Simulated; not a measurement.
Ag2Rh, P6/mmm layer, relaxed and computed with two functionals (plane waves, PAW).

```json
[
 {"functional": "PBE", "a (Å)": "___"},
 {"functional": "r²SCAN+D4", "a (Å)": "4.673"}
]
```

Q: Fill in the missing entries.

A: 
- PBE, a (Å): 4.725

Spin orders computed, not proven ground states: Ag2Rh, P6/mmm layer with PBE ferromagnetic; Ag2Rh, P6/mmm layer with r²SCAN+D4 ferromagnetic. All cells were relaxed under the symmetry of their starts (and spin orders); stability against distortions was not tested throughout. Spin–orbit coupling is left out wherever it is not named. Constructed layers (a layer type filled with these elements): Ag2Rh, P6/mmm layer; Ag2Rh, P6/mmm layer.

Potentials: the later of the program's two PAW sets.

The program is a plane-wave DFT code.
